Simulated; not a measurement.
YB$_{2}$:
```
CELL_PARAMETERS angstrom
      3.27438     0.00000     0.00000
     -1.63719     2.83570     0.00000
      0.00000     0.00000     3.82108
ATOMIC_POSITIONS crystal
  Y  0.00000 0.00000 0.00000
  B  0.33333 0.66667 0.50000
  B  0.66667 0.33333 0.50000
```

Relaxed with PBEsol in a plane-wave PAW code. Indices refer to the conventional cell of P6/mmm, a = b = 3.2744 Å, c = 3.8211 Å, α = β = 90.00°, γ = 120.00°.

Question: Simulate the powder diffraction pattern (Fe Kα, λ = 1.93735 Å; lines above 1 %) up to 2θ = 90°.

Answer: Simulated powder pattern, Fe Kα, λ = 1.93735 Å (kinematic, ideal powder, no thermal factors, no anomalous dispersion; the 30 strongest lines at most, above 1 %, up to 2θ = 90°):

| 2θ (°) | d (Å) | I/Imax (%) | hkl |
|---|---|---|---|
| 29.37 | 3.821 | 37 | (0001) |
| 39.95 | 2.836 | 67 | (1 0 -1 0) |
| 50.35 | 2.277 | 100 | (1 0 -1 1) |
| 60.93 | 1.911 | 11 | (0002) |
| 72.55 | 1.637 | 20 | (1 1 -2 0) |
| 75.38 | 1.584 | 23 | (1 0 -1 2) |
| 80.14 | 1.505 | 17 | (1 1 -2 1) |
| 86.19 | 1.418 | 8.5 | (2 0 -2 0) |

The workflow started from an entry of the Crystallography Open Database (COD). Whether it is the stable phase at ambient conditions was not checked. The PBEsol relaxation kept the symmetry of its start; whether a distortion lowers the energy is not shown. No spin polarisation was allowed.

Potentials: the later of the program's two PAW sets.
